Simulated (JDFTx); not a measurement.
surface: RhBi(0001), Rh outermost, slab composition Rh4Bi3
bulk: RhBi, P6_3/mmc, lattice of mp-1064554 (not re-optimised)
slab: 7 atoms in 7 planes, 1x1, 8.3 Å between the outermost planes
in-plane cell: 4.134 × 4.134 Å, 14.80 Å²
cell height: 24.5 Å
sampling: 6×6×1 k mesh, Fermi smearing 0.01 Ha, no spin polarisation

Whether this polymorph is the ambient one wasn't checked.

Profiles through the double layer of this slab, charged, in linear PCM (GLSSA13), water, 2 M NaCl; PBE, GBRV ultrasoft potentials, plane waves to 20/100 Ha, a modified build of JDFTx. z is the height above the outermost atoms, φ the plane-averaged electrostatic potential energy of an electron (zero in the bulk liquid), ρ_b the bound charge of solvent and ions, s the cavity shape function (0 in the solid, 1 in the liquid).

| z (Å) | n (e/Å³) | s | φ (eV) | ρ_b (10⁻³ e/Å³) |
|---|---|---|---|---|
| 0.86 | 0.1289 | 0.00 | -1.833 | 0.01 |
| 1.31 | 0.0283 | 0.00 | -0.744 | -1.05 |
| 1.77 | 0.0076 | 0.07 | -0.113 | -5.79 |
| 2.22 | 0.0024 | 0.54 | -0.015 | -0.03 |
| 2.68 | 0.0008 | 0.97 | -0.010 | 0.84 |
| 3.13 | 0.0003 | 1.00 | -0.008 | 0.32 |
| 3.58 | 0.0001 | 1.00 | -0.006 | 0.12 |
| 4.04 | 0.0000 | 1.00 | -0.005 | 0.04 |
| 4.49 | 0.0000 | 1.00 | -0.004 | 0.01 |
| 4.94 | 0.0000 | 1.00 | -0.003 | 0.00 |
| 5.40 | 0.0000 | 1.00 | -0.003 | 0.00 |
| 5.85 | 0.0000 | 1.00 | -0.002 | 0.00 |
| 6.30 | 0.0000 | 1.00 | -0.002 | 0.00 |
| 6.76 | 0.0000 | 1.00 | -0.001 | 0.00 |
| 7.21 | 0.0000 | 1.00 | -0.001 | 0.00 |
| 7.67 | 0.0000 | 1.00 | -0.001 | 0.00 |

Question: Is the electrode positively or negatively charged, and roughly by how much?

Answer: Positively: σ = 4.0 μC/cm² per face. The liquid's bound charge is of the opposite sign overall, and far from the surface φ decays with the screening length (2.1 Å).
